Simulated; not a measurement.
ScOF:
Space group P2₁ (No. 4); a = 5.082 Å, b = 5.117 Å, c = 5.275 Å, α = 90.00°, β = 93.64°, γ = 90.00°

```json
[
 {"atom": "Sc", "site": "2a", "symmetry": "1", "x": "0.2569", "y": "0.2205", "z": "0.0146"},
 {"atom": "Sc", "site": "2a", "symmetry": "1", "x": "0.2810", "y": "0.7463", "z": "0.4455"},
 {"atom": "F", "site": "2a", "symmetry": "1", "x": "0.0599", "y": "0.3813", "z": "0.3718"},
 {"atom": "O", "site": "2a", "symmetry": "1", "x": "0.0718", "y": "0.8906", "z": "0.1415"},
 {"atom": "F", "site": "2a", "symmetry": "1", "x": "0.4407", "y": "0.4934", "z": "0.7402"},
 {"atom": "O", "site": "2a", "symmetry": "1", "x": "0.5282", "y": "0.4939", "z": "0.2488"}
]
```

Relaxed at zero pressure with DFT-PBE with PAW potentials.

The volume is raised by 3 % and shape and atoms relax at that volume. What pressure results, and how do the axes share the change?

-3.3 GPa; a 0.8 %, b 0.7 %, c 1.5 %; the energy rises by 4 meV/atom.

The gap sampled on the k-mesh is 4.37 eV before. And after?

4.30 eV.

Give the new structure.


Space group P2₁ (No. 4); a = 5.124 Å, b = 5.155 Å, c = 5.353 Å, α = γ = 90.00°, β = 94.12°

```
atom  site  symmetry       x       y       z
----  ----  --------  ------  ------  ------
Sc      2a         1  0.2583  0.2161  0.0113
Sc      2a         1  0.2788  0.7428  0.4400
F       2a         1  0.0499  0.3913  0.3721
O       2a         1  0.0689  0.8934  0.1419
F       2a         1  0.4438  0.4909  0.7328
O       2a         1  0.5195  0.4915  0.2412
```

The phase is kept; no other phase was compared at this pressure.

Space group P2_1. The start of the workflow was typed in or built on a structure type; neither database checked (COD, Materials Project) lists it. Its standing as an ambient phase is unchecked. The cell was relaxed with PBE under the symmetry of its start; its stability against distortions is not shown here. The run is not spin-polarised.

Potentials: the later of the program's two PAW sets.
